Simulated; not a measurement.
Monolayer Au (flat honeycomb-type, P6/mmm in the vacuum cell, 2 atoms) under equal strain ε along x and y, atoms relaxed, DFT-PBE with PAW potentials. Strained cells keep size and symmetry, so buckling is not allowed; words on stability below refer to the unstrained layer.

```json
[
 {"ε (%)": "-4", "tension xx (N/m)": "?"},
 {"ε (%)": "-2", "tension xx (N/m)": "-1.65"},
 {"ε (%)": "0", "tension xx (N/m)": "-0.01"},
 {"ε (%)": "2", "tension xx (N/m)": "1.17"},
 {"ε (%)": "4", "tension xx (N/m)": "2.00"}
]
```

### Question
Fit the shown tensions and predict the withheld one.

### Answer
A parabola gives σ = -0.03 + 70.8ε + (-506)ε² N/m, whose slope estimates C11 + C12. At ε = -0.04 that is -3.67 N/m. The run itself gave -3.88 N/m.

The layer was typed in or built on a layer type; whether it exists free-standing was not checked. It is flat by the symmetry kept. The PBE relaxation kept the symmetry of its start; its stability against distortions is not shown here. Spin–orbit coupling is left out wherever it is not named.

Potentials: the later of the program's two PAW sets.
